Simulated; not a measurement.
SiO$_{2}$ in space group P3_121 (No. 152; Si on 3a, O on 6c) at seven volumes, DFT-PBEsol with PAW potentials, shape and atoms relaxed at each. One row is withheld.

| V (Å³/atom) | P (GPa) | gap on the k-mesh (eV) |
|---|---|---|
| 11.672 | 3.91 | 5.98 |
| 12.057 | 2.34 | 5.89 |
| 12.442 | 1.05 | 5.80 |
| 12.826 | 0.00 | 5.73 |
| 13.211 | -0.86 | 5.66 |
| 13.596 | -1.62 | 5.59 |
| 13.981 | ? | ? |

Q: Fit the shown pressures and predict the withheld one.

A: Third-order Birch–Murnaghan: P = (3/2)B₀(x^(7/2) − x^(5/2))[1 + (3/4)(B′ − 4)(x − 1)] with x = (V₀/V)^(2/3). Least squares on the six rows gives V₀ = 12.825 Å³/atom, B₀ = 32.19 GPa, B′ = 5.36. At V = 13.981, x = 0.9441 and P = -2.20 GPa. The run itself gave -2.09 GPa.

Q: Do the same for the gap.

A: A parabola in y = ln(V/V₀) gives E_g = 5.73 + (-2.5)y + (2)y² eV; at y = 0.0863 that is 5.53 eV. The run gave 5.49 eV, so the parabola misses slightly outside its fitted range. The structure also changes faster there: silicon's free coordinate goes from 0.517 at the last fitted volume to 0.506, close to the 1/2 of β-quartz.

Symmetry was held in the PBEsol relaxation.

Potentials: the earlier of the program's two PAW sets. The files were generated under PBE; for other functionals the program regenerates the frozen cores, and for LDA and PBEsol the local potential too.
